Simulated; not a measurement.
FePt:
```xyz
2
Lattice="2.7302 0.0000 0.0000 0.0000 2.7302 0.0000 0.0000 0.0000 3.7303" Properties=species:S:1:pos:R:3 pbc="T T T"
Fe     0.0000     0.0000     0.0000
Pt     1.3651     1.3651     1.8652
```
The run started spin-polarised and ended ferromagnetic.

Relaxed with r²SCAN.

Which orbitals make up the states near the Fermi level in plane-wave PAW r²SCAN?

Within 0.5 eV of the Fermi level: Fe 3d 64 %, Pt 5d 19 %, Fe 4s 6 %, outside the projected shells 7 %. Projections are on Löwdin-orthogonalised atomic valence shells; empty p or d shells of many metals are not among them.

Tabulate the density of states.

States/eV per cell of 2 atoms, in 0.25 eV bins, energy from the Fermi level.

| E (eV) | total | Pt 5d | Fe 3d | Pt 6s |
|---|---|---|---|---|
| -7.85 | 0.32 | 0.03 | 0.01 | 0.18 |
| -7.60 | 0.36 | 0.05 | 0.01 | 0.19 |
| -7.35 | 0.43 | 0.08 | 0.03 | 0.21 |
| -7.10 | 0.64 | 0.19 | 0.08 | 0.24 |
| -6.85 | 0.94 | 0.38 | 0.16 | 0.25 |
| -6.60 | 1.40 | 0.71 | 0.24 | 0.26 |
| -6.35 | 1.97 | 1.11 | 0.40 | 0.23 |
| -6.10 | 2.49 | 1.42 | 0.59 | 0.18 |
| -5.85 | 2.89 | 1.71 | 0.71 | 0.14 |
| -5.60 | 2.46 | 1.55 | 0.65 | 0.10 |
| -5.35 | 2.23 | 1.49 | 0.57 | 0.08 |
| -5.10 | 3.04 | 2.06 | 0.76 | 0.12 |
| -4.85 | 2.46 | 1.54 | 0.77 | 0.07 |
| -4.60 | 2.76 | 1.50 | 1.11 | 0.07 |
| -4.35 | 3.26 | 1.63 | 1.43 | 0.09 |
| -4.10 | 3.70 | 1.66 | 1.80 | 0.09 |
| -3.85 | 3.86 | 1.57 | 2.01 | 0.10 |
| -3.60 | 3.46 | 1.37 | 1.85 | 0.08 |
| -3.35 | 3.37 | 1.37 | 1.79 | 0.08 |
| -3.10 | 2.77 | 1.32 | 1.28 | 0.07 |
| -2.85 | 2.03 | 1.19 | 0.71 | 0.07 |
| -2.60 | 3.02 | 1.98 | 0.86 | 0.08 |
| -2.35 | 3.00 | 1.92 | 0.91 | 0.06 |
| -2.10 | 3.08 | 1.66 | 1.24 | 0.05 |
| -1.85 | 2.14 | 1.35 | 0.60 | 0.05 |
| -1.60 | 1.89 | 1.13 | 0.53 | 0.05 |
| -1.35 | 2.66 | 1.51 | 0.87 | 0.05 |
| -1.10 | 2.34 | 1.20 | 0.79 | 0.06 |
| -0.85 | 1.48 | 0.50 | 0.68 | 0.06 |
| -0.60 | 1.50 | 0.32 | 0.90 | 0.06 |
| -0.35 | 1.54 | 0.29 | 1.01 | 0.06 |
| -0.10 | 1.35 | 0.25 | 0.88 | 0.05 |
| 0.15 | 1.06 | 0.21 | 0.66 | 0.05 |
| 0.40 | 0.85 | 0.15 | 0.52 | 0.05 |
| 0.65 | 0.94 | 0.18 | 0.59 | 0.04 |
| 0.90 | 1.85 | 0.39 | 1.27 | 0.05 |
| 1.15 | 2.54 | 0.42 | 1.88 | 0.05 |
| 1.40 | 2.49 | 0.39 | 1.86 | 0.07 |
| 1.65 | 2.27 | 0.32 | 1.73 | 0.06 |
| 1.90 | 2.53 | 0.33 | 1.94 | 0.09 |
| 2.15 | 1.35 | 0.20 | 0.84 | 0.12 |
| 2.40 | 0.85 | 0.14 | 0.38 | 0.12 |
| 2.65 | 0.65 | 0.09 | 0.25 | 0.09 |
| 2.90 | 0.64 | 0.08 | 0.22 | 0.08 |
| 3.15 | 0.64 | 0.07 | 0.20 | 0.09 |
| 3.40 | 0.58 | 0.06 | 0.15 | 0.08 |
| 3.65 | 0.54 | 0.05 | 0.12 | 0.08 |
| 3.90 | 0.51 | 0.05 | 0.10 | 0.07 |
| 4.15 | 0.48 | 0.04 | 0.08 | 0.07 |
| 4.40 | 0.45 | 0.03 | 0.07 | 0.06 |
| 4.65 | 0.44 | 0.03 | 0.06 | 0.07 |

Space group P4/mmm (L1₀ or tetragonal B2). The r²SCAN relaxation kept the symmetry of its start. Spin order of the final state: ferromagnetic, chosen from 5 collinear starts compared on coarse meshes (ties went to the first, and starts can fall back to one state), not a proven ground state. Textbook magnetic order: ferromagnetic. Other orbital occupations within this spin state were not tried. For itinerant 3d metals, meta-GGAs of the SCAN family and hybrids are commonly reported to give too large moments. Scalar-relativistic: spin–orbit coupling is off unless named, which matters more the heavier the elements.

Potentials: the earlier of the program's two PAW sets. The files were generated under PBE; for other functionals the program regenerates the frozen cores, and for LDA and PBEsol the local potential too.
